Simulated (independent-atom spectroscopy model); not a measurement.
## Electron backscattering and penetration of CsErCdTe₃

Material: CsErCdTe₃, density 6.015 g/cm³ (from a cell in the Crystallography Open Database). Monte Carlo simulation with 6000 electron tracks, free-atom Dirac elastic cross sections and the Joy-Luo stopping power; no straggling, secondaries or channelling.

Input settings:

```yaml
task: "sem"
elements: ["Cs", "Er", "Cd", "Te"]
counts: [1, 1, 1, 3]
density: 6.015   # g/cm^3
beam_energy: [20, 25, 30]   # keV
tilt: 0   # deg
```

Beam tilt 0° from the normal.

```csv
beam (keV),backscatter coefficient,mean exit energy / beam energy,depth holding 99 % of tracks (nm),median deposition depth (nm),radius holding 90 % of exits (nm)
20,0.42,0.76,1600,480,840
25,0.42,0.75,2400,690,1200
30,0.42,0.75,3200,930,1700
```

Run: 2.4 s of CPU time on 1 thread of Intel(R) Xeon(R) Processor @ 2.60GHz (shared host), peak memory 0.87 GiB.
